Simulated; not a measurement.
With DFT-PBE with PAW potentials, V2SiB2 in the hexagonal phase (P-6m2; V on 2h, Si on 1a, B on 1b, B on 1f) relaxes to a = 2.985 Å, c = 6.608 Å. Si has 6 nearest neighbours from 2.52 Å (trigonal prismatic). Against the elements it lies at -0.65 eV/atom, with no fitted shifts.

Electronic character: metallic (no gap). The magnetic state found is non-magnetic (starting moments vanished).

An equation-of-state fit gives a bulk modulus of 216 GPa.

The start of the workflow was typed in or built on a structure type; neither database checked (COD, Materials Project) lists it. Whether it is the stable phase at ambient conditions was not checked. The PBE relaxation kept the symmetry of its start; whether a distortion lowers the energy is not shown. The workflow began spin-polarised and lost its moments. The references are the lowest solids computed at this level, not always the standard phases.

Potentials: the earlier of the program's two PAW sets.
